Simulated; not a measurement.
SrHfO3:
```yaml
crystal:
  lattice:
    - [-2.85714, 2.85714, 4.13561]
    - [2.85714, -2.85714, 4.13561]
    - [2.85714, 2.85714, -4.13561]
  atoms:
    - { symbol: Sr, position: [0.25000, 0.75000, 0.50000] }
    - { symbol: Sr, position: [0.75000, 0.25000, 0.50000] }
    - { symbol: Hf, position: [0.50000, 0.50000, 0.00000] }
    - { symbol: Hf, position: [0.00000, 0.00000, 0.00000] }
    - { symbol: O, position: [0.69257, 0.19257, 0.88514] }
    - { symbol: O, position: [0.30743, 0.80743, 0.11486] }
    - { symbol: O, position: [0.19257, 0.30743, 0.50000] }
    - { symbol: O, position: [0.80743, 0.69257, 0.50000] }
    - { symbol: O, position: [0.75000, 0.75000, 0.00000] }
    - { symbol: O, position: [0.25000, 0.25000, 0.00000] }
```

Relaxed with PBEsol. Special points in fractions of this cell's reciprocal vectors: Γ (0.000, 0.000, 0.000); X (0.000, 0.000, 0.500); P (0.250, 0.250, 0.250); N (0.000, 0.500, 0.000); M (0.500, 0.500, -0.500); S (0.369, 0.631, -0.369); S0 (-0.369, 0.369, 0.369); R (-0.239, 0.239, 0.500); G (0.500, 0.500, -0.239).

### Question
List the band energies nearest the valence-band maximum at these points for PBEsol with spin–orbit coupling (plane waves, PAW).

### Answer
In eV from the valence-band maximum; about four levels below and three above (degenerate sets whole), none deeper than 8.9 eV; points with the same levels are listed once.

```
k                    below                above
-  -----------------------  -------------------
Γ  -0.03 -0.03 -0.01 -0.01  3.95 3.95 4.08 4.08
X  -0.20 -0.20 -0.10 -0.10  4.39 4.39 5.97 5.97
P  -0.49 -0.49 -0.49 -0.49  5.49 5.49 5.49 5.49
N  -0.30 -0.30 -0.30 -0.30  5.69 5.69 5.69 5.69
M  -0.18 -0.18 -0.05 -0.05  4.79 4.79 5.81 5.81
S  -0.37 -0.37 -0.18 -0.18  5.32 5.32 5.64 5.64
R  -0.41 -0.41 -0.39 -0.39  5.24 5.24 5.69 5.69
```

Space group I4/mcm. The workflow started from a Materials Project entry (that database holds measured and hypothetical structures alike); the Crystallography Open Database copy checked does not list it. COD files the formula under space group No. 62, 63, 221. Whether it is the stable phase at ambient conditions was not checked. The PBEsol relaxation kept the symmetry of its start; its stability against distortions is not shown here. No spin polarisation was allowed.

Potentials: the later of the program's two PAW sets.
